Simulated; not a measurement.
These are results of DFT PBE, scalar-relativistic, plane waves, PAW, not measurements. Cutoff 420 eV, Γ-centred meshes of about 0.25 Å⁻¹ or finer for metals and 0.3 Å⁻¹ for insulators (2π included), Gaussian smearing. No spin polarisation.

A search for Sn3Se2 relaxed 24 candidates briefly (structure types from databases with the species swapped, cells proposed by chemical analogy and random cells on Wyckoff sites, of up to 10 atoms) and refined the best few, then tested the leader with random kicks.

The zero of energy is the elements' standard structures at the same level; no fitted shifts are applied. The references include grey tin.

Question: What did the search find?

Answer: Space group Cm (No. 8), monoclinic, a = 31.514 Å, b = 4.262 Å, c = 4.273 Å, β = 96.8°. Sn on its first site has 5 Se at 2.84–3.05 Å and 1 Se at 3.30 Å; Sn on its second site has 5 Se at 2.90–3.03 Å and 1 Sn at 3.34 Å; Sn on its third site has 6 Se at 2.87–3.20 Å; around Sn on its fourth site lie 2 Se at 2.92 Å, 1 Sn at 3.06 Å and 3 Se at 3.14–3.23 Å; around Se on its first site lie 5 Sn at 2.90–3.06 Å and 1 Sn at 3.30 Å; 5 more sites not described. It came from a cell proposed by chemical analogy (P4/nmm), after a further fall when its atoms were moved at random. Its energy over the elements is −0.30 eV/atom, and it has no gap on the mesh. Its phonons weren't computed. 1 other screened cell within 0.15 eV/atom of the leader went unrefined.

```xyz
10
Lattice="15.7571 -2.1311 0.0000 15.7571 2.1311 0.0000 -0.5028 0.0000 4.2429" Properties=species:S:1:pos:R:3 pbc="T T T"
Sn   31.2664    0.0000    1.7235
Sn    5.8986    0.0000    2.5139
Sn   18.2803    0.0000    4.2246
Sn   12.2461    0.0000    3.3491
Sn    9.2139    0.0000    2.9052
Sn   24.7114    0.0000    0.7197
Se    3.0224    0.0000    2.1826
Se   28.4465    0.0000    1.4063
Se   15.4332    0.0000    3.9005
Se   21.9503    0.0000    0.4109
```

It is the lowest that this search found, not a proven ground state; larger cells weren't tried, and a mixture of other phases may lie lower. The reference form of Se is held partly by dispersion forces, which this level lacks. The runs of the search kept here took about 270 CPU minutes on Arm Neoverse V1, a shared host. Some types were kept out of the candidates beforehand, so the set may lack a known form.
